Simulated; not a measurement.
GeSe (GeS type, space group Pnma)

```
CELL_PARAMETERS angstrom
     10.96653     0.00000     0.00000
      0.00000     3.79805     0.00000
      0.00000     0.00000     4.54632
ATOMIC_POSITIONS crystal
  Ge 0.12446 0.25000 0.11589
  Ge 0.37554 0.75000 0.61589
  Ge 0.87554 0.75000 0.88411
  Ge 0.62446 0.25000 0.38411
  Se 0.85174 0.25000 0.51083
  Se 0.64826 0.75000 0.01083
  Se 0.14826 0.75000 0.48917
  Se 0.35174 0.25000 0.98917
```

Equation-of-state scan: isotropic scaling of the cell above, V₀ being its volume. The atoms relax within the cell's symmetry.

Computed with r2SCAN+rVV10 (plane waves to 500 eV, PAW, scalar-relativistic). k mesh 3×9×7 (Γ-centred), Fermi-Dirac smearing 0.05 eV. The energy includes the smearing's −TS. With the shape held, the modulus is that of even scaling; a crystal free to change shape is softer. GeSe was relaxed with its symmetry unable to fall. ΔE is measured from the relaxed starting cell.

```json
[
 {"V (Å³/atom)": "22.250", "ΔE (meV/atom)": "9.8"},
 {"V (Å³/atom)": "22.605", "ΔE (meV/atom)": "5.3"},
 {"V (Å³/atom)": "22.960", "ΔE (meV/atom)": "2.3"},
 {"V (Å³/atom)": "23.315", "ΔE (meV/atom)": "0.6"},
 {"V (Å³/atom)": "23.670", "ΔE (meV/atom)": "0.0"},
 {"V (Å³/atom)": "24.025", "ΔE (meV/atom)": "0.5"},
 {"V (Å³/atom)": "24.380", "ΔE (meV/atom)": "2.0"},
 {"V (Å³/atom)": "24.735", "ΔE (meV/atom)": "4.4"},
 {"V (Å³/atom)": "25.090", "ΔE (meV/atom)": "7.6"}
]
```

What is the fitted pressure derivative B₀′?

5.4.

What bulk modulus at fixed cell shape B₀ follows from a third-order Birch-Murnaghan fit?

32.3 GPa.

(A scan under strain: stresses follow from slopes of the energy per volume, elastic moduli from its curvatures.)
